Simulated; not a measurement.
BiBr in space group C2/m (No. 12; Pearson symbol mS32) at seven volumes, DFT-LDA with PAW potentials, shape and atoms relaxed at each. One row is withheld.

```csv
V (Å³/atom),P (GPa)
29.270,2.80
30.235,1.62
31.200,0.71
32.165,0.00
33.130,-0.51
34.095,-0.85
35.060,?
```

Fit the shown pressures and predict the withheld one.

Third-order Birch–Murnaghan: P = (3/2)B₀(x^(7/2) − x^(5/2))[1 + (3/4)(B′ − 4)(x − 1)] with x = (V₀/V)^(2/3). Least squares on the six rows gives V₀ = 32.184 Å³/atom, B₀ = 19.58 GPa, B′ = 9.08. At V = 35.060, x = 0.9445 and P = -1.11 GPa. The run itself gave -1.05 GPa.

The workflow started from a Materials Project entry (that database holds measured and hypothetical structures alike); the Crystallography Open Database files this formula in space group No. 12, but the cells were not matched. Its standing as an ambient phase is unchecked. Symmetry was held in the LDA relaxation; whether a distortion lowers the energy is not shown. A crystal of weakly bound chains computed without a dispersion correction: the cell and the soft elastic constants depend strongly on that. Spin–orbit coupling is left out wherever it is not named.

Potentials: the later of the program's two PAW sets.
